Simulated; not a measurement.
ZrB2 (P6/mmm), relaxed and computed with several functionals (plane waves, PAW).

| functional | a (Å) | c (Å) | V (Å³/atom) | ΔH_f (eV/atom) |
|---|---|---|---|---|
| LDA | 3.133 | 3.489 | 9.88 | -1.08 |
| PBE | 3.171 | 3.542 | 10.28 | -1.02 |
| r²SCAN | 3.167 | 3.552 | 10.28 | -1.07 |
| PBEsol | 3.155 | 3.507 | 10.07 | -1.08 |

All cells were relaxed under the symmetry of their starts (and spin orders); stability against distortions was not tested throughout. Rows with no word on spin ran without spin polarisation. Scalar-relativistic: spin–orbit coupling is off unless named, which matters more the heavier the elements.

Potentials: the later of the program's two PAW sets.

The program is a plane-wave DFT code.

Formation energies count from the lowest solids of the elements computed at the same level, not from gases.
